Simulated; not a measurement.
# SmVN2: competing structures

Computed with DFT PBE, scalar-relativistic, plane waves, PAW, and for the lanthanide a 4f-in-core norm-conserving potential. All cells share a 690 eV cutoff and Γ-centred k meshes spaced at most about 0.3 Å⁻¹ (about 0.25 or finer for metals, 2π included). Spin is collinear in cells that carry moments; the others ran without spin or lost their moments.

The zero of energy is the elements' standard structures at the same level (N₂ as a molecule); no fitted shifts are applied.

All energies are static (0 K, no zero-point motion). Only the structures computed here compete, so a lower one can exist. A magnetic state wasn't ruled out in cells without spin, among them Amm2. The magnetic state reached may not be the lowest.

Invented guesses were relaxed alike, and ends that match in structure, energy and magnetic state were merged. ΔE counts from the first row. Coordination counts N atoms around Sm and V (those within 1.25 times the shortest such distance or 1.15 times the sum of covalent radii, 1.27 where that leaves under three; a plus sign parts nearer from farther groups). The ends were matched against large subsets of the Crystallography Open Database and the Materials Project, so a missing match doesn't prove that a structure is unreported.

```tsv
#	reached from	type and space group	atoms	Å³/atom	coordination	ΔE (meV/atom)	gap on mesh (eV)	moments	in databases
1	random cell	Amm2 (No. 38)	4	12.8	Sm 8, V 2+2	0	0.05	none	no match
2	MgGaAu2 type (P6_3/mmc)	P6_3/mmc (No. 194)	8	11.7	Sm 6, V 6	152	0.00	parallel, 0.3 μB	no match
3	random cell	P-3m1 (No. 164)	4	12.0	Sm 6, V 6	431	0.00	parallel, 0.5 μB	no match
```

The lowest: Space group Amm2 (No. 38), orthorhombic, a = 3.348 Å, b = 5.534 Å, c = 5.514 Å. Around Sm lie 8 N at 2.53–2.61 Å and 8 V at 3.17–3.28 Å; V has 2 N at 1.86 Å, 2 N at 2.05 Å and 8 Sm at 3.17–3.28 Å; around N lie 1 V at 1.86 Å, 1 V at 2.05 Å and 4 Sm at 2.53–2.61 Å. Its energy over the elements is −1.189 eV/atom. Whether it is stable depends on the other phases of the system, which aren't compared here. An observed structure of this formula, if there is one, may be missing.

```cif
data_structure
_symmetry_space_group_name_H-M 'Amm2'
_symmetry_Int_Tables_number 38
_cell_length_a 3.3480
_cell_length_b 5.5342
_cell_length_c 5.5135
_cell_angle_alpha 90.000
_cell_angle_beta 90.000
_cell_angle_gamma 90.000
_cell_volume 102.16
loop_
_atom_site_label
_atom_site_type_symbol
_atom_site_symmetry_multiplicity
_atom_site_Wyckoff_symbol
_atom_site_fract_x
_atom_site_fract_y
_atom_site_fract_z
_atom_site_occupancy
Sm1 Sm 2 b 0.50000 0.00000 0.12704 1
V1 V 2 a 0.00000 0.00000 0.63843 1
N1 N 4 d 0.00000 0.24988 0.36412 1
```

The second: Space group P6_3/mmc (No. 194), hexagonal, a = 3.163 Å, c = 10.768 Å. Around Sm lie 6 N at 2.43 Å, 6 Sm at 3.16 Å and 6 V at 3.25 Å; V has 6 N at 2.12 Å, 6 V at 3.16 Å and 6 Sm at 3.25 Å; N is surrounded by 3 V at 2.12 Å and 3 Sm at 2.43 Å. Counting N atoms around Sm and V, the first has Sm 8, V 2+2 and the second has Sm 6, V 6. Cells relaxed within their symmetry can be saddle points. Some types were kept out of the candidates beforehand, so the set may lack a known form.

The lanthanide is trivalent by construction, without f bands, f moments or other valences. The reference runs of the other elements, and any phases without the lanthanide, used 420 eV, which shifts energies against them by under 10 meV/atom. The lanthanide's reference is the lowest of its hcp, dhcp and fcc cells.
